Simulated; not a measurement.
Question: TaSi2 in space group P6_422 (No. 181; Ta on 3c, Si on 6i) is relaxed with PBEsol (plane waves, PAW). What lattice parameters of the conventional cell result?

Answer: a = 4.763 Å, c = 6.554 Å.

Question: Give the free coordinates with the occupied sites.

Answer: In one choice of origin and axes:

```
atom  site  symmetry       x       y       z
----  ----  --------  ------  ------  ------
Ta      3c       222  0.5000  0.0000  0.0000
Si      6i       ..2  0.1591  0.3182  0.0000
```

Question: Is it a metal or does it have a gap at this level?

Answer: No gap at this level.

The first step of the workflow began from a Materials Project structure, measured or hypothetical; the Crystallography Open Database files this formula in space group No. 181, but the cells were not matched. Whether it is the stable phase at ambient conditions was not checked. The PBEsol relaxation kept the symmetry of its start; of distortions, only those at the zone centre were tested. The run is not spin-polarised. Spin–orbit coupling is left out wherever it is not named.

Potentials: the earlier of the program's two PAW sets. The files were generated under PBE; for other functionals the program regenerates the frozen cores, and for LDA and PBEsol the local potential too.
